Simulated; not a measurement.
A cold calorimeter or bolometer resolves small energies when its absorber holds little heat, and in an insulator that falls as (T/Θ)³.

Si serves as the reference. A cube of 5 mm edge at 2 K; all rows have a gap at this level.

Methods, by column: Debye temperature: r²SCAN, elastic tensor, Hill average; volume per atom, density: r²SCAN, relaxed cell.

Runs started from generated or typed cells of the structure named: Si. Spin–orbit coupling is left out unless named.

| crystal | Debye temperature (K) | V (Å³/atom) | density (g/cm³) |
|---|---|---|---|
| AgI (wurtzite) | 97.1 | 35.58 | 5.48 |
| Si (diamond type), reference | 659 | 20.17 | 2.31 |
| KI (rock salt) | 137 | 44.58 | 3.09 |
| CsI (CsCl type) | 117 | 49.01 | 4.40 |

The figures follow from the printed values by these rules: C per volume = 1944 J/(K·mol)(T/Θ)³/(0.6022 V) = 3228 (T/Θ)³/V; thermodynamic noise = √(k_B T² C_total); relative noise = noise/noise_ref.

### Question
Compute C, noise and relative noise for CsI, showing the steps.

### Answer

1. C = 3228 × (2/117)³/49.01 = 3.290e-4 J/K per cm³
2. noise: 2 × √(1.3806×10⁻²³ × 3.290e-4 × 0.125)/1.602×10⁻¹⁹ = 297500 eV
3. relative noise: 297500/34690 = 8.6

### Question
Put the candidates in order of relative noise, lowest first.

### Answer
The same steps for every row:

```tsv
crystal	C (J/K per cm³)	noise (eV)	noise (relative)
AgI (wurtzite)	7.928e-4	461800	13.3
Si (diamond type), reference	4.474e-6	34690	1.00
KI (rock salt)	2.253e-4	246200	7.1
CsI (CsCl type)	3.290e-4	297500	8.6
```

In order of relative noise, lowest first: Si (1.00 ± 0.060), KI (7.1 ± 0.43), CsI (8.6 ± 0.52), AgI (13.3 ± 0.80). The ± follows from allowances picked for this note (Debye temperature 4 %, volume per atom 1 %), carried to first order and added in quadrature, each row's own inputs moving alone; ≈ joins neighbours closer than their two ± added in quadrature. On this figure 0 of 3 candidates do clearly better than the reference.

Θ comes from averaged elastic constants. Free carriers, two-level defects, nuclear spins and metal films add heat capacity that the Debye law lacks. Where several phases of a formula are at hand, those over 0.1 eV/atom above the lowest were not drawn (by r²SCAN where it compared them, else by the largest value; a layered or molecular lowest phase counts only with a dispersion term); other phases could lie lower still. Rows were sampled with a lean to familiar crystals, related or not, whatever their agreement with measurement; tables with many equal figures were not kept. Limits of the draw: gap over 1 eV but for Si, Ge and GaAs, no magnets; for moduli and speeds, an anisotropy index under 2.5, no layered crystals; no unfamiliar magnets, and cubic perovskites only if shown or known to be stable. As a rule kept out of such tables: 4f compounds, open-shell compounds run without a Hubbard term, cells found unstable in the tests at hand, cells close to a higher symmetry, and runs set to a pressure or over 12 % in volume from the crystal's fullest run.
